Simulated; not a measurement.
ZnSnO$_{3}$:
```
CELL_PARAMETERS angstrom
      2.63487     1.52124     4.67397
     -2.63487     1.52124     4.67397
      0.00000    -3.04249     4.67397
ATOMIC_POSITIONS crystal
  Zn 0.71642 0.71642 0.71642
  Zn 0.21642 0.21642 0.21642
  Sn 0.99855 0.99855 0.99855
  Sn 0.49855 0.49855 0.49855
  O  0.39302 0.78574 0.10767
  O  0.78574 0.10767 0.39302
  O  0.10767 0.39302 0.78574
  O  0.60767 0.28574 0.89302
  O  0.89302 0.60767 0.28574
  O  0.28574 0.89302 0.60767
```

Tensor components refer to the Cartesian frame of this cell.

Give the high-frequency dielectric tensor and the Born effective charge tensors of the independent atoms from DFPT, the unnamed program at the r²SCAN level (PAW).


ε∞:
```
4.37  0.00  0.00
0.00  4.37  0.00
0.00  0.00  4.23
```
Z* of atom 1 (Zn), rows: field, columns: displacement, in e:
```
 2.39  -0.04   0.00
 0.04   2.39   0.00
 0.00   0.00   2.18
```
Z* of atom 3 (Sn), rows: field, columns: displacement, in e:
```
 4.23   0.27   0.00
-0.27   4.23   0.00
 0.00   0.00   4.27
```
Z* of atom 5 (O), rows: field, columns: displacement, in e:
```
-2.33   0.11  -0.32
 0.14  -2.08   0.41
-0.28   0.51  -2.15
```

Static charges for comparison (Bader): Zn1 +1.35, Sn3 +2.59, O5 -1.31 e. Born charges measure polarisation by displacement and can exceed these by far.

Space group R3c. The r²SCAN relaxation kept the symmetry of its start. Scalar-relativistic: spin–orbit coupling is off unless named, which matters more the heavier the elements.

Potentials: the later of the program's two PAW sets.
